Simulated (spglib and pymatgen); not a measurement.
Simulated powder pattern, Cu Kα, λ = 1.54184 Å (kinematic, ideal powder, no thermal factors, no anomalous dispersion; the 14 strongest lines at most, above 1 %, up to 2θ = 90°):

| 2θ (°) | I/Imax (%) |
|---|---|
| 28.21 | 86 |
| 28.66 | 82 |
| 28.71 | 46 |
| 29.29 | 51 |
| 29.95 | 26 |
| 31.48 | 12 |
| 32.34 | 13 |
| 46.32 | 30 |
| 47.71 | 19 |
| 47.78 | 100 |
| 49.13 | 25 |
| 50.58 | 15 |
| 56.67 | 67 |
| 89.09 | 16 |

To which candidate does the pattern belong?
A. ZnS, R3m, hexagonal axes (No. 160), a = b = 3.8079 Å, c = 46.7118 Å, α = β = 90.00°, γ = 120.00°
B. ZnS, R3m, hexagonal axes (No. 160), a = b = 3.8080 Å, c = 37.3729 Å, α = β = 90.00°, γ = 120.00°
C. ZnS, R3m, hexagonal axes (No. 160), a = b = 3.8061 Å, c = 28.0558 Å, α = β = 90.00°, γ = 120.00°
D. ZnS, P3m1 (No. 156), a = b = 3.8071 Å, c = 56.0664 Å, α = β = 90.00°, γ = 120.00°

D, ZnS, P3m1 (No. 156), a = b = 3.8071 Å, c = 56.0664 Å, α = β = 90.00°, γ = 120.00°

Other candidates: ZnS, DFT-relaxed, Materials Project mp-555763; ZnS, DFT-relaxed, Materials Project mp-555410; ZnS, DFT-relaxed, Materials Project mp-13456.

Structure: Materials Project mp-557346, relaxed with DFT. (spglib and pymatgen; tolerance 0.01 Å.)
